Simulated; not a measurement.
A starting guess for TiTe2:

```yaml
crystal:
  lattice:
    - [5.80320, 0.00000, 0.00000]
    - [0.00000, 7.08276, 0.00000]
    - [0.00000, 0.00000, 4.42154]
  atoms:
    - { symbol: Ti, position: [0.00000, 0.00000, 0.00000] }
    - { symbol: Ti, position: [0.50000, 0.50000, 0.50000] }
    - { symbol: Te, position: [0.20040, 0.37870, 0.00000] }
    - { symbol: Te, position: [0.70040, 0.12130, 0.50000] }
    - { symbol: Te, position: [0.29960, 0.87870, 0.50000] }
    - { symbol: Te, position: [0.79960, 0.62130, 0.00000] }
```

Q: What pressure and largest force component does PBE in a plane-wave PAW code find here?

A: -4.3 GPa and 1.10 eV/Å.

Q: Cell and atoms are relaxed under the start's symmetry. What changes?

A: The volume shrinks by 11.1 % and the energy changes by -231 meV/atom; space group Pnnm. Structure at the end of this first relaxation, on a coarse k-mesh:
```yaml
crystal:
  lattice:
    - [6.14155, 0.00000, 0.00000]
    - [0.00000, 7.04110, 0.00000]
    - [0.00000, 0.00000, 3.73414]
  atoms:
    - { symbol: Ti, position: [0.00000, 0.00000, 0.00000] }
    - { symbol: Ti, position: [0.50000, 0.50000, 0.50000] }
    - { symbol: Te, position: [0.22386, 0.34824, 0.00000] }
    - { symbol: Te, position: [0.72386, 0.15176, 0.50000] }
    - { symbol: Te, position: [0.27614, 0.84824, 0.50000] }
    - { symbol: Te, position: [0.77614, 0.65176, 0.00000] }
```

The cell is a constructed one: a structure type filled with these elements; neither database checked (COD, Materials Project) lists it. COD files the formula under space group No. 164, so this cell is another polymorph or a model. Whether it is the stable phase at ambient conditions was not checked. The cell was relaxed with PBE under the symmetry of its start; whether a distortion lowers the energy is not shown. The run is not spin-polarised. Spin–orbit coupling is left out wherever it is not named.

Potentials: the later of the program's two PAW sets.
